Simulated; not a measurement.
An input:

Input:
```yaml
crystal:
  lattice:
    - [3.6043202139, 0.0, 0.0]
    - [0.0, 3.6043202139, 0.0]
    - [0.0, 0.0, 5.2645524666]
  atoms:
    - { symbol: Hf, position: [0.0, 0.0, 0.0] }
    - { symbol: Hf, position: [0.5, 0.5, 0.5] }
    - { symbol: O, position: [0.0, 0.5, 0.1932655144] }
    - { symbol: O, position: [0.0, 0.5, 0.6932655144] }
    - { symbol: O, position: [0.5, 0.0, 0.3067344856] }
    - { symbol: O, position: [0.5, 0.0, 0.8067344856] }
kpoints:
  mp_grid: { grid: [8, 8, 5] }
  band_path:
    path:
      - [[0.0, 0.0, 0.0], [0.0, 0.5, 0.0], [0.5, 0.5, 0.0], [0.0, 0.0, 0.0], [0.0, 0.0, 0.5], [0.0, 0.5, 0.5], [0.5, 0.5, 0.5], [0.0, 0.0, 0.5]]  # Γ-X-M-Γ-Z-R-A-Z
      - [[0.0, 0.5, 0.0], [0.0, 0.5, 0.5]]  # X-R
      - [[0.5, 0.5, 0.0], [0.5, 0.5, 0.5]]  # M-A
      - [VBM, CBM]
    npoints: 12
basis: { xc_grid: 2 }
hamiltonian:
  xc: pbe
  pseudopotentials: { kind: paw }
scf:
  n_extra_bands: 12
  convergence: { dr2_threshold: 0.0000000001 }
  occupations: { method: fixed }
checkpoint: { write: static.run }
output:
  forces: true
  stress: true
  eigenvalues: true
  cutoff_correction: 700 eV
  dos:
    e_range: [-15.0, 12.0]
    de: 0.05
    nscf_kmesh: { grid: [12, 12, 8] }
    projected: { site_lists: { cell: [Hf, O] } }
```

**Question.** How many symmetry operations and irreducible k-points will the run report?

**Answer.** 16 operations, 45 of 320 k-points.

**Question.** With a cutoff of 420 eV, how many plane waves at Γ?

**Answer.** 1321.

It took very roughly 60 core-seconds on shared server cores.

Space group P4_2/nmc. This is a known high-temperature phase of the composition, computed here at zero pressure and temperature. The PBE relaxation kept the symmetry of its start; phonons on a q-mesh show weakly imaginary modes. No spin polarisation was allowed. Scalar-relativistic: spin–orbit coupling is off unless named, which matters more the heavier the elements.

Potentials: the later of the program's two PAW sets.

The program is a plane-wave DFT code.
